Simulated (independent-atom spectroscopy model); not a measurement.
## X-ray reflectivity of WSe₂ / IrO₂ / Al₂O₃

Simulated: specular X-ray reflectivity by Parratt recursion with Névot-Croce roughness and Henke factors; no beam divergence or background; θ is the grazing angle of incidence, not 2θ. Photon energy 8047.8 eV; layers from the top.

| layer | density (g/cm³) | thickness (nm) | roughness of its top (nm) |
| --- | --- | --- | --- |
| WSe₂ | 9.08 | 31.6 | 0.28 |
| IrO₂ | 11.18 | 34.3 | 0.53 |
| Al₂O₃ | 3.95 | substrate | 0.98 |

(θ (°), log₁₀ R): (0.060, -0.01), (0.070, -0.01), (0.080, -0.01), (0.090, -0.01), (0.100, -0.01), (0.110, -0.02), (0.120, -0.02), (0.130, -0.02), (0.140, -0.02), (0.150, -0.02), (0.160, -0.02), (0.170, -0.03), (0.180, -0.03), (0.190, -0.03), (0.200, -0.03), (0.210, -0.03), (0.220, -0.04), (0.230, -0.04), (0.240, -0.04), (0.250, -0.04), (0.260, -0.05), (0.270, -0.05), (0.280, -0.05), (0.290, -0.06), (0.300, -0.06), (0.310, -0.07), (0.320, -0.08), (0.330, -0.08), (0.340, -0.09), (0.350, -0.11), (0.360, -0.12), (0.370, -0.15), (0.380, -0.20), (0.390, -0.31), (0.400, -0.53), (0.410, -0.58), (0.420, -0.51), (0.430, -0.70), (0.440, -1.09), (0.450, -1.21), (0.460, -1.11), (0.470, -0.94), (0.480, -0.95), (0.490, -1.14), (0.500, -1.27), (0.510, -1.32), (0.520, -1.54), (0.530, -1.83), (0.540, -1.60), (0.550, -1.39)

The reflectivity stays below one half from 0.39° on. Away from its ends the grid shows 3 minima deeper than 0.02 in log₁₀ R, and log₁₀ R is -1.4 at 0.55°.
